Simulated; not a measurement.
**Question.** Al2Au (fluorite or antifluorite type, space group No. 225) is relaxed with the unnamed program at the LDA level (PAW). What lattice parameters of the conventional cell result?

**Answer.** a = 5.956 Å.

Space group Fm-3m (fluorite or antifluorite type). Symmetry was held in the LDA relaxation; of distortions, only those at the zone centre were tested. Scalar-relativistic: spin–orbit coupling is off unless named, which matters more the heavier the elements.

Potentials: the later of the program's two PAW sets.
